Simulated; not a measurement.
A starting guess for Al$_{3}$GaAs$_{4}$:

```xyz
8
Lattice="4.0015 0.0000 0.0000 0.0000 4.0015 0.0000 0.0000 0.0000 11.3180" Properties=species:S:1:pos:R:3 pbc="T T T"
Ga     0.0000     0.0000     0.0000
As     2.0008     0.0000     1.4119
Al     2.0008     2.0008     2.8257
As     0.0000     2.0008     4.2414
Al     0.0000     0.0000     5.6590
As     2.0008     0.0000     7.0766
Al     2.0008     2.0008     8.4923
As     0.0000     2.0008     9.9061
```

Problem. What pressure and largest force component does r²SCAN in a plane-wave PAW code find here?

Solution. 0.6 GPa and 0.06 eV/Å.

Problem. Cell and atoms are relaxed under the start's symmetry. What changes?

Solution. The volume grows by 0.8 % and the energy changes by 0 meV/atom; space group P-4m2. Structure at the end of this first relaxation, on a coarse k-mesh:
```xyz
8
Lattice="4.0159 0.0000 0.0000 0.0000 4.0159 0.0000 0.0000 0.0000 11.3253" Properties=species:S:1:pos:R:3 pbc="T T T"
Ga     0.0000     0.0000     0.0000
As     2.0079     0.0000     1.4183
Al     2.0079     2.0079     2.8290
As     0.0000     2.0079     4.2454
Al     0.0000     0.0000     5.6627
As     2.0079     0.0000     7.0799
Al     2.0079     2.0079     8.4963
As     0.0000     2.0079     9.9071
```

The start of the workflow was typed in or built on a structure type; neither database checked (COD, Materials Project) lists it. Whether it is the stable phase at ambient conditions was not checked. The cell was relaxed with r²SCAN under the symmetry of its start; its stability against distortions is not shown here.

Potentials: the earlier of the program's two PAW sets. The files were generated under PBE; for other functionals the program regenerates the frozen cores, and for LDA and PBEsol the local potential too.
